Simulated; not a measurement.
AlGa3N4:
Space group P3m1 (No. 156); a = b = 3.163 Å, c = 10.278 Å, α = β = 90.00°, γ = 120.00°

| atom | site | symmetry | x | y | z |
|---|---|---|---|---|---|
| Ga | 1c | 3m. | 0.6667 | 0.3333 | 0.0027 |
| N | 1c | 3m. | 0.6667 | 0.3333 | 0.1929 |
| Ga | 1a | 3m. | 0.0000 | 0.0000 | 0.2554 |
| N | 1a | 3m. | 0.0000 | 0.0000 | 0.4456 |
| Ga | 1c | 3m. | 0.6667 | 0.3333 | 0.5086 |
| N | 1c | 3m. | 0.6667 | 0.3333 | 0.6994 |
| Al | 1a | 3m. | 0.0000 | 0.0000 | 0.7550 |
| N | 1a | 3m. | 0.0000 | 0.0000 | 0.9390 |

Relaxed at zero pressure with r²SCAN in a plane-wave PAW code.

Task: The volume is lowered by 9 % and shape and atoms relax at that volume. What pressure results, and how do the axes share the change?

Result: 23.0 GPa; a -3.1 %, b -3.1 %, c -3.1 %; the energy rises by 66 meV/atom.

Task: The gap sampled on the k-mesh is 2.80 eV before. And after?

Result: 3.47 eV.

Task: Give the new structure.

Result: 
Space group P3m1 (No. 156); a = b = 3.0663 Å, c = 9.9547 Å, α = β = 90.00°, γ = 120.00°

```csv
atom,site,symmetry,x,y,z
Ga,1c,3m.,0.6667,0.3333,0.0026
N,1c,3m.,0.6667,0.3333,0.1927
Ga,1a,3m.,0.0000,0.0000,0.2555
N,1a,3m.,0.0000,0.0000,0.4457
Ga,1c,3m.,0.6667,0.3333,0.5089
N,1c,3m.,0.6667,0.3333,0.6997
Al,1a,3m.,0.0000,0.0000,0.7547
N,1a,3m.,0.0000,0.0000,0.9389
```

The phase is kept; no other phase was compared at this pressure.

The start of the workflow was typed in or built on a structure type; neither database checked (COD, Materials Project) lists it. Whether it is the stable phase at ambient conditions was not checked. The r²SCAN relaxation kept the symmetry of its start; whether a distortion lowers the energy is not shown. Scalar-relativistic: spin–orbit coupling is off unless named, which matters more the heavier the elements.

Potentials: the earlier of the program's two PAW sets. The files were generated under PBE; for other functionals the program regenerates the frozen cores, and for LDA and PBEsol the local potential too.
